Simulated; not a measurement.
Ge3N4 (space group P6_3/m)

```
CELL_PARAMETERS angstrom
      8.12945     0.00000     0.00000
     -4.06473     7.04031     0.00000
      0.00000     0.00000     3.11408
ATOMIC_POSITIONS crystal
  Ge 0.82908 0.23534 0.75000
  Ge 0.17092 0.76466 0.25000
  Ge 0.59375 0.82908 0.25000
  Ge 0.40625 0.17092 0.75000
  Ge 0.76466 0.59375 0.75000
  Ge 0.23534 0.40625 0.25000
  N  0.66667 0.33333 0.75000
  N  0.33333 0.66667 0.25000
  N  0.66953 0.97251 0.75000
  N  0.33047 0.02749 0.25000
  N  0.69703 0.66953 0.25000
  N  0.30297 0.33047 0.75000
  N  0.02749 0.69703 0.75000
  N  0.97251 0.30297 0.25000
```

The slice is a (-1 1 0 0) plane (indices of the conventional cell) through the point (0.406, 0.171, 0.750) (fractional), spanned by u = [001] and v = [110] in vectors of this cell: u (3.11 Å) and v (8.13 Å, at 90° to u). It covers one period; positions are fractions (u, v).

Calculation: PBE (plane waves to 420 eV, PAW, scalar-relativistic). k mesh 4×4×9. Near the nuclei the fields are pseudised (PAW); where an atom keeps semicore shells as valence, they peak there. Ge3N4 was relaxed with its symmetry unable to fall. This structure of Ge3N4 comes from the Materials Project and wasn't matched to a measured cell, so whether it has been observed is unchecked.

**Question.** Sketch the electrostatic potential energy of an electron, from the cell's mean on this plane as a map.

**Answer.** 
| v \ u | 0.00 | 0.08 | 0.17 | 0.25 | 0.33 | 0.42 | 0.50 | 0.58 | 0.67 | 0.75 | 0.83 | 0.92 |
|---|---|---|---|---|---|---|---|---|---|---|---|---|
| 0.88 | <1.0 | <1.0 | 1.1 | 2.7 | x | x | x | x | x | 2.7 | 1.1 | <1.0 |
| 0.75 | 8.5 | 8.4 | 8.0 | 7.4 | 6.6 | 5.8 | 5.5 | 5.8 | 6.6 | 7.4 | 8.0 | 8.4 |
| 0.62 | x | 5.0 | 6.5 | 6.7 | 5.6 | 4.3 | 3.7 | 4.3 | 5.6 | 6.7 | 6.5 | 5.0 |
| 0.50 | <1.0 | <1.0 | <1.0 | 3.3 | 5.3 | 6.4 | 6.6 | 6.4 | 5.3 | 3.3 | <1.0 | <1.0 |
| 0.38 | x | x | x | <1.0 | <1.0 | 4.3 | 5.4 | 4.3 | <1.0 | <1.0 | x | x |
| 0.25 | x | <1.0 | 3.7 | 6.5 | 8.1 | 8.9 | 9.1 | 8.9 | 8.1 | 6.5 | 3.7 | <1.0 |
| 0.12 | <1.0 | <1.0 | 1.3 | 4.3 | 6.4 | 7.5 | 7.8 | 7.5 | 6.4 | 4.3 | 1.3 | <1.0 |
| 0.00 | x | x | x | x | <1.0 | 2.7 | 3.9 | 2.7 | <1.0 | x | x | x |

Values: electrostatic potential energy of an electron, from the cell's mean, in eV. Points within 0.8 Å of a nucleus are blanked (x), as the pseudised field means little there. Values under 1 eV are set to 1. The zero, the cell's mean, hangs on the PAW cores.
